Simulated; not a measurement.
Data:

AlN:
```cif
data_Al4N4
_chemical_formula_sum 'Al4 N4'
_space_group_name_H-M_alt 'Fm-3m'
_space_group_IT_number 225
_space_group_name_Hall '-F 4 2 3'
_cell_length_a 4.07054
_cell_length_b 4.07054
_cell_length_c 4.07054
_cell_angle_alpha 90.000
_cell_angle_beta 90.000
_cell_angle_gamma 90.000
loop_
_atom_site_label
_atom_site_type_symbol
_atom_site_symmetry_multiplicity
_atom_site_Wyckoff_symbol
_atom_site_fract_x
_atom_site_fract_y
_atom_site_fract_z
_atom_site_occupancy
Al1 Al 4 a 0.00000 0.00000 0.00000 1
N1 N 4 b 0.50000 0.50000 0.50000 1
```
(The calculation used a cell of 2 atoms; values per cell refer to that cell.)

This is the PBE-relaxed structure.

All from plane-wave PAW PBE, unless another level is named. Give the smallest direct gap on the standard path.

5.38 eV.

Give the formation energy from the elements (no fitted shifts).

-1.19 eV/atom.

What about the conduction-band minimum?

at X (3 equivalent valleys).

And the weight of the valence-edge state by species (Voronoi cells)?

N 90 %, Al 10 %.

This is a known high-pressure phase of the composition, computed here at zero pressure and temperature. Symmetry was held in the PBE relaxation; whether a distortion lowers the energy is not shown. The references are the lowest solids computed at this level, not always the standard phases (solids in place of the gases).

Potentials: the later of the program's two PAW sets.
